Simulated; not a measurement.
An input:

Input:
```yaml
crystal:
  lattice:
    - [0.0, 3.1822038485, 3.1822038485]
    - [3.1822038485, 0.0, 3.1822038485]
    - [3.1822038485, 3.1822038485, 0.0]
  atoms:
    - { symbol: Mg, position: [0.25, 0.25, 0.25] }
    - { symbol: Mg, position: [0.75, 0.75, 0.75] }
    - { symbol: Si, position: [0.0, 0.0, 0.0] }
kpoints:
  mp_grid: { grid: [8, 8, 8] }
  band_path:
    path:
      - [[0.0, 0.0, 0.0], [0.5, 0.0, 0.5], [0.625, 0.25, 0.625]]  # Γ-X-U
      - [[0.375, 0.375, 0.75], [0.0, 0.0, 0.0], [0.5, 0.5, 0.5], [0.5, 0.25, 0.75], [0.5, 0.0, 0.5]]  # K-Γ-L-W-X
      - [VBM, CBM]
    npoints: 18
basis: { xc_grid: 2 }
hamiltonian:
  xc: pbe
  pseudopotentials: { kind: paw }
scf:
  n_extra_bands: 8
  convergence: { dr2_threshold: 0.0000000001 }
  occupations: { method: fixed }
checkpoint: { write: static.run }
output:
  forces: true
  stress: true
  eigenvalues: true
  cutoff_correction: 700 eV
  dos:
    e_range: [-15.0, 12.0]
    de: 0.05
    nscf_kmesh: { grid: [11, 11, 11] }
    projected: { site_lists: { cell: [Mg, Si] } }
```

Task: How many symmetry operations and irreducible k-points will the run report?

Result: 48 operations, 29 of 512 k-points.

Task: With a cutoff of 420 eV, how many plane waves at Γ?

Result: 1243.

It took very roughly 10 core-seconds on shared server cores.

Space group Fm-3m (fluorite or antifluorite type). The cell was relaxed with PBE under the symmetry of its start.

Potentials: the later of the program's two PAW sets.

The program is a plane-wave DFT code.
